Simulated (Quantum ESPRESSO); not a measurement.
**K3ScF6 (Fm-3m) under strain**

```
K3ScF6
1.0
    0.00000     4.47663     4.47663
    4.47663     0.00000     4.47663
    4.47663     4.47663     0.00000
K Sc F
3 1 6
Cartesian
  6.71495   6.71495   6.71495
  2.23832   2.23832   2.23832
  4.47664   4.47664   4.47663
  0.00000   0.00000   0.00000
  2.01064   4.47664   4.47663
  6.94263   4.47664   4.47663
  4.47664   2.01064   4.47663
  4.47664   6.94263   4.47664
  4.47664   4.47664   2.01064
  4.47664   4.47664   6.94263
```
Geometry: a computed entry of the Materials Project; it was not checked against measured cells. It is K3ScF6 in Fm-3m; whether this form has been observed was not checked. Stability against distortions was not tested. The run has no spin polarisation.

Isotropic strain: all lattice vectors are scaled together, so the volume changes by about three times as much; fractional positions kept.

Method: field gradients by the PAW reconstruction of the field gradient on a scalar-relativistic PBE ground state (a modified build of Quantum ESPRESSO, JTH datasets), 22.5 Ha, k-mesh 5×5×5 through Γ. Values are those of the named site's first atom. Cores are frozen. Against all-electron runs on small test molecules, this scheme's |Vzz| missed by +10 % on K, −11 % on Sc, −6 to +4 % (−29 % in KF) on F.

| lattice scale factor | Vzz F (a.u.) |
|---|---|
| 0.98 | 0.010 |
| 1 | 0.086 |
| 1.02 | 0.157 |

As single numbers, gradients under 0.02 a.u. lie near what cutoff and mesh leave (some 0.003 a.u. in our sweeps); these rows share cutoff and mesh counts, so their differences are steadier.
